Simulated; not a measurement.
Fe3Pt:
```xyz
4
Lattice="3.6669 0.0000 0.0000 0.0000 3.6669 0.0000 0.0000 0.0000 3.6669" Properties=species:S:1:pos:R:3 pbc="T T T"
Fe     0.0000     1.8335     1.8335
Fe     1.8335     0.0000     1.8335
Fe     1.8335     1.8335     0.0000
Pt     0.0000     0.0000     0.0000
```
The run is spin-polarised.

This is the PBEsol-relaxed structure.

Question: All from PBEsol in a plane-wave PAW code, unless another level is named. Give the magnetic order.

Answer: ferromagnetic.

Space group Pm-3m (Cu3Au type). The workflow started from an entry of the Crystallography Open Database (COD), which files this formula under 2 space groups. Whether it is the stable phase at ambient conditions was not checked. Symmetry was held in the PBEsol relaxation; its stability against distortions is not shown here. The final state is ferromagnetic, chosen from 4 collinear starts compared on coarse meshes (ties went to the first, and starts can fall back to one state), not a proven ground state. Spin–orbit coupling is left out wherever it is not named.

Potentials: the later of the program's two PAW sets.
